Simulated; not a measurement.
TiPbO$_{3}$ (cubic perovskite, Pm-3m) under volume change, plane-wave PAW LDA, scaled uniformly.

```csv
V (Å³/atom),E − E(relaxed) (meV/atom),P (GPa)
10.664,[?],[?]
11.016,30.2,14.59
11.367,7.1,6.69
11.719,0.0,-0.01
12.071,[?],[?]
12.422,24.4,-10.55
12.774,52.2,-14.66
```

### Question
Some entries are withheld; supply them.

### Answer

- 10.664, E − E(relaxed) (meV/atom): 72.1
- 10.664, P (GPa): 23.88
- 12.071, E − E(relaxed) (meV/atom): 6.4
- 12.071, P (GPa): -5.71

### Question
What does a third-order Birch–Murnaghan fit give for V₀, B₀ and B′?

### Answer
V₀ = 11.72 Å³/atom, B₀ = 206 GPa, B′ = 4.4.

This is a known high-temperature phase of the composition, computed here at zero pressure and temperature. Symmetry was held in the LDA relaxation. At this level the phase is dynamically unstable (imaginary phonons). The run is not spin-polarised. Scalar-relativistic: spin–orbit coupling is off unless named, which matters more the heavier the elements.

Potentials: the later of the program's two PAW sets.
